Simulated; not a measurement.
Ge (diamond)

```yaml
crystal:
  lattice:
    - [0.00000, 5.62196, 5.62196]
    - [2.81098, 0.00000, 2.81098]
    - [2.81098, 2.81098, 0.00000]
  atoms:
    - { symbol: Ge, position: [0.00000, 0.00000, 0.00000] }
    - { symbol: Ge, position: [0.50000, 0.00000, 0.00000] }
    - { symbol: Ge, position: [0.12500, 0.25000, 0.25000] }
    - { symbol: Ge, position: [0.62500, 0.25000, 0.25000] }
```

A phonon eigenvector at L = (0.5, 0.0, 0.0) is frozen into this cell: atom i moves by Q times the vector below, so Q is the largest atomic displacement, in Å. The cell is held. (q is in reciprocal vectors of the primitive cell; the cell shown is doubled to hold the pattern.)

| atom | x | y | z |
|---|---|---|---|
| Ge1 | -0.577 | 0.577 | 0.577 |
| Ge2 | 0.577 | -0.577 | -0.577 |
| Ge3 | 0.577 | -0.577 | -0.577 |
| Ge4 | -0.577 | 0.577 | 0.577 |

Calculation: LDA (plane waves to 420 eV, PAW, scalar-relativistic). k mesh 5×10×10 (Γ-centred), Fermi-Dirac smearing 0.05 eV. Energies are smeared free energies. With partly filled bands, energies and forces of such displacements shift with the k mesh and the smearing. Ge was relaxed with its symmetry unable to fall. The relaxation of Ge began in C2/m and ended in this group. ΔE is measured from the undisplaced structure.

```json
[
 {"Q (Å)": "-0.180", "ΔE (meV/cell)": "718"},
 {"Q (Å)": "-0.120", "ΔE (meV/cell)": "337"},
 {"Q (Å)": "-0.060", "ΔE (meV/cell)": "88"},
 {"Q (Å)": "0.000", "ΔE (meV/cell)": "0"},
 {"Q (Å)": "0.060", "ΔE (meV/cell)": "88"},
 {"Q (Å)": "0.120", "ΔE (meV/cell)": "337"},
 {"Q (Å)": "0.180", "ΔE (meV/cell)": "718"}
]
```

**Question.** Which DFPT wavenumber at L = (0.5, 0.0, 0.0) belongs to this mode?
A. 281 cm⁻¹
B. 216 cm⁻¹
C. 58 cm⁻¹

**Answer.** B, 216 cm⁻¹. The curvature of the scan gives 216 cm⁻¹

(A displaced cell: forces are minus the slopes of the energy, force constants its curvatures, and phonons follow from these.)
